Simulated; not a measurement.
With PBE in a plane-wave PAW code, TaS2 in the trigonal phase (R3m; Pearson symbol hR6) relaxes to a = 3.358 Å, c = 39.785 Å. Ta on 3a has 6 nearest neighbours from 2.48 Å (octahedral); Ta on 3a has 6 nearest neighbours from 2.49 Å (trigonal prismatic); S on 3a has 3 nearest neighbours from 2.48 Å (trigonal pyramidal); S on 3a has 3 nearest neighbours from 2.49 Å (trigonal pyramidal). Against the elements it lies at -1.06 eV/atom, with no fitted shifts.

Electronic character: metallic (no gap). The magnetic state found is non-magnetic (starting moments vanished).

The workflow started from a Materials Project entry (that database holds measured and hypothetical structures alike); the Crystallography Open Database copy checked does not list it. It is not the phase usual at ambient conditions (space group No. 164). Symmetry was held in the PBE relaxation; its stability against distortions is not shown here. The workflow began spin-polarised and lost its moments. A crystal of weakly bound layers computed without a dispersion correction: the cell and the soft elastic constants depend strongly on that. The references are the lowest solids computed at this level, not always the standard phases. Spin–orbit coupling is left out wherever it is not named.

Potentials: the later of the program's two PAW sets.
